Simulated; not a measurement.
The relaxed structure here is a generated cell of Rh: the first start was made by placing the elements on the sites of a structure type, and the end was not matched to a known phase here, so it may be hypothetical. Known forms of Rh include space group No. 225.

The end point of a relaxation of Rh. These are PBEsol (plane waves to 420 eV, PAW, scalar-relativistic) values and carry that method's errors.

```cif
data_Rh2
_chemical_formula_sum 'Rh2'
_space_group_name_H-M_alt 'P 1'
_space_group_IT_number 1
_cell_length_a 3.84165
_cell_length_b 3.84165
_cell_length_c 3.84165
_cell_angle_alpha 60.000
_cell_angle_beta 60.000
_cell_angle_gamma 60.000
loop_
_space_group_symop_operation_xyz
  'x, y, z'
loop_
_atom_site_label
_atom_site_type_symbol
_atom_site_fract_x
_atom_site_fract_y
_atom_site_fract_z
_atom_site_occupancy
Rh1 Rh 0.75000 0.75000 0.75000 1
Rh2 Rh 0.50000 0.50000 0.50000 1
```

Problem. Find the space group and the Wyckoff positions (tolerance 0.01 Å).

Solution. Space group Fd-3m, origin choice 1 (No. 227); a = 5.433 Å, b = 5.433 Å, c = 5.433 Å, α = 90.00°, β = 90.00°, γ = 90.00°

```
atom  site  symmetry       x       y       z
----  ----  --------  ------  ------  ------
Rh      8a      -43m  0.0000  0.0000  0.0000
```

This is the diamond type.

Problem. Give the shortest distances between elements (the closest pairs, up to four, under 3.6 Å).

Solution. Rh–Rh 2.35 Å.

* **Volume per atom**: 20.05 Å³
* **Density**: 8.52 g/cm³
* **Band gap**: zero (metallic)
* **Density of states at the Fermi level**: about 1.7 states/eV/atom (0.05 eV Fermi–Dirac broadening, 15×15×15 k-mesh)

No spin polarisation in the result.

The run could not lower the symmetry of its start; a shaken copy of this end point relaxes with PBEsol to C2/m (No. 12), 1.14 eV/atom lower.
